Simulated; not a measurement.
## Ga2O3 structure problem

The cell below is in an arbitrary setting: basis, origin, orientation and order of atoms are not standard.

```
Ga2O3
1.0
    0.00000     0.00000     9.41614
   -5.11790     0.00000     9.41614
    5.11790    -8.79933    -9.41614
Ga O
16 24
Cartesian
 -2.50941  -3.07941   6.27492
 -2.56335  -0.31484  13.90999
 -3.24946  -1.45576   9.07706
  1.91543  -4.71451  -0.21422
 -2.58265  -3.06129  11.82441
 -0.69747  -0.39870   1.56694
 -0.62428  -0.41682   7.11644
  0.04253  -2.02235   4.36899
  1.86148  -7.47908   1.56694
  0.04949  -4.79836   6.27501
 -0.02375  -4.81649   2.40837
 -0.64352  -3.16327   9.20192
  2.60153  -5.85543   4.36890
 -0.00445  -7.56294   4.49395
  1.93472  -7.46095  -2.29980
 -0.69051  -6.42202   9.07706
 -0.83089  -6.15478   3.50770
 -0.82019  -0.34432   3.44471
  2.74186  -6.12266  -1.20037
  0.17227  -4.74398   8.15268
  0.18296  -1.75511   8.21568
  3.36389  -7.68560  -3.82163
  0.83724  -6.03845   0.95433
 -4.31296  -0.19218  15.01065
  3.61196  -7.61292   1.00423
  1.07374  -6.23899   5.66240
 -1.70099  -4.66452   5.71230
 -1.72171  -1.83932  10.37047
  0.85791  -3.21325   5.71240
  1.73133  -4.63241   3.19141
 -0.82762  -3.24537   3.19141
  1.73876  -7.53355   3.44471
 -1.45292  -4.59184  10.30267
  1.10603  -3.28593   0.88653
  0.17969  -7.64503   7.89948
 -2.37931  -0.23274   7.89958
 -2.38668  -3.13388   8.15268
 -4.06484  -0.26486  10.42028
 -3.38984  -1.72300  12.92384
 -1.48521  -1.63879   5.66240
```

### Question
Reduce this cell to its standard setting and name the space group.

### Answer
Orthorhombic, point group mm2, Pearson symbol oP40; the primitive cell holds 40 atoms. Sites, in one of the equivalent choices of origin:

Space group Pna2₁ (No. 33); a = 5.1179 Å, b = 8.7993 Å, c = 9.4161 Å, α = β = γ = 90.00°

```json
[
 {"atom": "Ga", "site": "4a", "symmetry": "1", "x": "0.1770", "y": "0.3477", "z": "0.2067"},
 {"atom": "Ga", "site": "4a", "symmetry": "1", "x": "0.1876", "y": "0.6619", "z": "0.0176"},
 {"atom": "Ga", "site": "4a", "symmetry": "1", "x": "0.1784", "y": "0.0322", "z": "0.0043"},
 {"atom": "Ga", "site": "4a", "symmetry": "1", "x": "0.1913", "y": "0.3497", "z": "0.7961"},
 {"atom": "O", "site": "4a", "symmetry": "1", "x": "0.0231", "y": "0.4886", "z": "0.6417"},
 {"atom": "O", "site": "4a", "symmetry": "1", "x": "0.1530", "y": "0.3415", "z": "0.4062"},
 {"atom": "O", "site": "4a", "symmetry": "1", "x": "0.0294", "y": "0.8242", "z": "0.1345"},
 {"atom": "O", "site": "4a", "symmetry": "1", "x": "0.0191", "y": "0.1675", "z": "0.1470"},
 {"atom": "O", "site": "4a", "symmetry": "1", "x": "0.1516", "y": "0.6712", "z": "0.3793"},
 {"atom": "O", "site": "4a", "symmetry": "1", "x": "0.1510", "y": "0.0018", "z": "0.4129"}
]
```

Relaxed structure: PBE, not spin-polarised, no dispersion term. This is a model phase: the elements were set into a structure type, and it need not exist. (spglib and pymatgen; tolerance 0.01 Å.)
